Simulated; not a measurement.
BaTiO$_{3}$:
```xyz
5
Lattice="2.8401 1.6397 2.3314 -2.8401 1.6397 2.3314 0.0000 -3.2794 2.3314" Properties=species:S:1:pos:R:3 pbc="T T T"
Ba     0.0000     0.0000     0.0089
Ti     0.0000     0.0000     3.6003
O     -1.3928     0.8041     4.5582
O      0.0000    -1.6082     4.5582
O      1.3928     0.8041     4.5582
```

Relaxed with r²SCAN. Special points in fractions of this cell's reciprocal vectors: Γ (0.000, 0.000, 0.000); T (0.500, 0.500, 0.500); H2 (0.504, 0.496, 0.500); H0 (0.500, -0.496, 0.496); L (0.500, 0.000, 0.000); S0 (0.498, -0.498, 0.000); S2 (0.502, 0.000, 0.498); F (0.500, 0.000, 0.500).

Question: List the band energies nearest the valence-band maximum at these points for r²SCAN with spin–orbit coupling in a plane-wave PAW code.

Answer: In eV from the valence-band maximum; about four levels below and three above (degenerate sets whole), none deeper than 8.9 eV; points with the same levels are listed once.

```
k                     below                above
--  -----------------------  -------------------
Γ   -0.44 -0.44 -0.38 -0.38  2.86 2.86 2.87 2.87
T     -0.02 -0.02 0.00 0.00  4.67 4.67 4.85 4.85
L   -0.98 -0.98 -0.85 -0.85  3.01 3.01 4.15 4.15
S0  -0.78 -0.78 -0.06 -0.06  4.23 4.23 4.25 4.25
```

Space group R3m. This is a known low-temperature phase of the composition, computed here at zero pressure and temperature. The cell was relaxed with r²SCAN under the symmetry of its start; its stability against distortions is not shown here. The run is not spin-polarised.

Potentials: the later of the program's two PAW sets.
